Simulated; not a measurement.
NiGe:
```
CELL_PARAMETERS angstrom
      5.27485     0.00000     0.00000
      0.00000     3.46832     0.00000
      0.00000     0.00000     5.81486
ATOMIC_POSITIONS crystal
  Ni 0.99489 0.75000 0.19372
  Ni 0.00511 0.25000 0.80628
  Ni 0.50511 0.25000 0.69372
  Ni 0.49489 0.75000 0.30628
  Ge 0.80898 0.75000 0.58671
  Ge 0.19102 0.25000 0.41329
  Ge 0.69102 0.25000 0.08671
  Ge 0.30898 0.75000 0.91329
```

Relaxed with r²SCAN.

Decompose the optical modes at the zone centre into irreducible representations, and say which are infrared and Raman allowed.

Point group mmm: Γ_opt = 4Ag + 2Au + 2B1g + 3B1u + 4B2g + B2u + 2B3g + 3B3u. Infrared: B1u, B2u, B3u. Raman: Ag, B1g, B2g, B3g.

Assign frequencies (DFPT, the unnamed program at the r²SCAN level (PAW)).

B1g 104, Ag 139, B1u 144, Au 156, Ag 158, B3g 161, B2g 161, B3u 168, Au 183, Ag 199, B3g 200, B3u 202, B2g 218, B2g 222, B1u 229, B2u 239, B1g 243, Ag 259, B3u 260, B2g 279, B1u 279 cm⁻¹.

Subscripts of B labels follow the axes of the standard setting.

Space group Pnma. The r²SCAN relaxation kept the symmetry of its start. The workflow began spin-polarised and lost its moments. As this level gives no gap, phonon frequencies hold no LO–TO term and depend on the k-mesh and smearing (Fermi–Dirac, 0.1 eV here).

Potentials: the later of the program's two PAW sets.
